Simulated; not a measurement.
Consider the following.

PdRhN2:
```cif
data_N6Pd3Rh3
_chemical_formula_sum 'Rh3 Pd3 N6'
_space_group_name_H-M_alt 'R-3m :H'
_space_group_IT_number 166
_space_group_name_Hall '-R 3 2"'
_cell_length_a 2.92857
_cell_length_b 2.92857
_cell_length_c 18.30382
_cell_angle_alpha 90.000
_cell_angle_beta 90.000
_cell_angle_gamma 120.000
loop_
_atom_site_label
_atom_site_type_symbol
_atom_site_symmetry_multiplicity
_atom_site_Wyckoff_symbol
_atom_site_fract_x
_atom_site_fract_y
_atom_site_fract_z
_atom_site_occupancy
Rh1 Rh 3 b 0.00000 0.00000 0.50000 1
Pd1 Pd 3 a 0.00000 0.00000 0.00000 1
N1 N 6 c 0.00000 0.00000 0.10570 1
```
(The calculation used a cell of 4 atoms; values per cell refer to that cell.)

This is the PBEsol-relaxed structure.

Problem. All from the unnamed program at the PBEsol level (PAW), unless another level is named. Predict the electronic character.

Solution. metallic (no gap).

Problem. And the density of states at the Fermi level?

Solution. 0.79 states/eV per atom (mean over ±0.08 eV).

Problem. What about the formation energy from the elements (no fitted shifts)?

Solution. 53 kJ/mol-atom.

The start of the workflow was typed in or built on a structure type; neither database checked (COD, Materials Project) lists it. Its standing as an ambient phase is unchecked. The cell was relaxed with PBEsol under the symmetry of its start; whether a distortion lowers the energy is not shown. The workflow began spin-polarised and lost its moments. Its formation energy is positive at this level, so the cell may be metastable or incomplete. The references are the lowest solids computed at this level, not always the standard phases (solids in place of the gases). Scalar-relativistic: spin–orbit coupling is off unless named, which matters more the heavier the elements.

Potentials: the later of the program's two PAW sets.
